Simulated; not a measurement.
Sn4HSe8:
```xyz
13
Lattice="7.7772 0.0000 0.0000 -3.8886 6.7353 0.0000 0.0000 0.0000 6.3466" Properties=species:S:1:pos:R:3 pbc="T T T"
Se    -1.9813     5.6341     6.3125
Se     0.0000     2.2023     6.3125
Se     1.9813     5.6341     6.3125
Se     3.8886     2.2451     6.1573
Sn     3.8886     4.3767     1.4532
Sn     5.7346     1.1793     1.4532
Sn     0.0000     4.4902     1.5399
Sn     2.0426     1.1793     1.4532
Se     0.0000     0.0000     2.9954
Se     5.8039     3.3509     3.0850
Se     3.8886     0.0335     3.0850
Se     1.9734     3.3509     3.0850
H      0.0000     0.0000     4.4776
```

Relaxed with r²SCAN+D4. Special points in fractions of this cell's reciprocal vectors: Γ (0.000, 0.000, 0.000); M (0.500, 0.000, 0.000); K (0.333, 0.333, 0.000); A (0.000, 0.000, 0.500); L (0.500, 0.000, 0.500); H (0.333, 0.333, 0.500).

Q: List the band energies nearest the Fermi level at these points for plane-wave PAW r²SCAN+D4 with spin–orbit coupling.

A: In eV from the Fermi level; about four levels below and three above (degenerate sets whole), none deeper than 8.9 eV; points with the same levels are listed once.

```tsv
k	below	above
Γ	-0.24 -0.24 -0.01 -0.01	0.00 0.00 1.98 1.98
M	-1.52 -1.52 -1.41 -1.41	0.35 0.35 0.46 0.46
K	-1.60 -1.59 -1.56 -1.55	0.17 0.17 0.73 0.73
A	-0.34 -0.34 -0.32 -0.32	1.07 1.07 1.97 1.97
L	-1.74 -1.74 -1.66 -1.66	0.29 0.29 0.55 0.55
H	-1.89 -1.85 -1.79 -1.72	0.64 0.65 0.91 0.91
```

Space group P3m1. A made-up cell: 1T-SnSe2 was intercalated with H, one H for four SnSe2 units; neither database checked (COD, Materials Project) lists it. Its standing as an ambient phase is unchecked. Symmetry was held in the r²SCAN+D4 relaxation; whether a distortion lowers the energy is not shown. With an odd number of electrons in the cell and no spin polarisation, the count alone makes it a metal.

Potentials: the later of the program's two PAW sets.
